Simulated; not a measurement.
Candidates compared on computed values. Relaxing one composition in several structure types shows which are competitive, which pressure would favour, and how volume and gap change with structure.

The yardstick is Sn, diamond. The reference is the lowest phase computed, which need not be the stable form in nature.

Methods, by column: energy: r²SCAN, total energy at 0 K with the change to a 700 eV cutoff added (comparable within one formula alone); volume per atom: r²SCAN, relaxed cell; gap: r²SCAN; bulk modulus: r²SCAN, equation-of-state fit.

Model phases, started by placing the elements on a structure type or from a typed cell, with no claim that they are known: Sn, A7 type, Pm-3m (started as A7, it ended as simple cubic, with one atom per cell); Sn, hcp (Mg type). Known as high-pressure phases, here at zero pressure: Sn, body-centred tetragonal. Known as low-temperature phases: Sn, diamond. No gap (0.00) means none at this level, which can close a small real gap. Spin–orbit coupling is left out unless named.

Working rules: ΔE = E − E_ref; ΔV = V − V_ref; temperature scale ΔE/k_B = 11.605 K/meV × ΔE.

| crystal | E (eV/atom) | V (Å³/atom) | gap (eV) | B₀ (GPa) | ΔE (meV/atom) | ΔV (Å³/atom) | ΔE/k_B (K) |
|---|---|---|---|---|---|---|---|
| Sn, body-centred tetragonal | −6038.411 | 27.17 | 0.00 | 50.6 | 229.0 | −8.22 | 2700 |
| Sn, diamond, reference | −6038.640 | 35.39 | 0.00 | – | 0.0 | 0.00 | 0 |
| Sn, A7 type, Pm-3m | −6038.509 | 28.56 | 0.00 | 53.8 | 131.0 | −6.83 | 1500 |
| Sn, hcp (Mg type) | −6038.399 | 26.99 | 0.00 | 51.7 | 132.6 | −8.40 | 1500 |

In one row the value of «ΔE (meV/atom)» was worked out wrongly and carried along the row. Which row, and what follows once it is corrected?

The row of Sn, hcp (Mg type) shows 132.6. From its own inputs, ΔE = 1000 × (−6038.399 − (−6038.640)) = 241.0 meV/atom. Carried on: ΔE/k_B: 11.605 × 241.0 = 2800 K. The other rows agree with the rules.

With the correction: In order of ΔE, lowest first: Sn, diamond (0.0 ± 5.0), Sn, A7 type, Pm-3m (131.0 ± 5.0), Sn, body-centred tetragonal (229.0 ± 5.0), Sn, hcp (Mg type) (241.0 ± 5.0). The ± follows from allowances picked for this note (energy 0.004 eV/atom, 3 meV/atom on the figure itself), carried to first order and added in quadrature, each row's own inputs moving alone; ≈ joins neighbours closer than their two ± added in quadrature.

Vibrational free energy is left out, and phases that were not computed could lie lower. Rows are a sample of the computed phases of this formula. Limits of the draw: a spread of over 30 meV/atom, none over 0.9 eV/atom above the reference, within 8 meV/atom of the lowest or within 3 meV/atom of a neighbour. As a rule kept out of such tables: 4f compounds, open-shell compounds run without a Hubbard term, cells found unstable in the tests at hand, cells close to a higher symmetry, and runs set to a pressure or over 12 % in volume from the crystal's fullest run. A dash marks a value that is not given here.
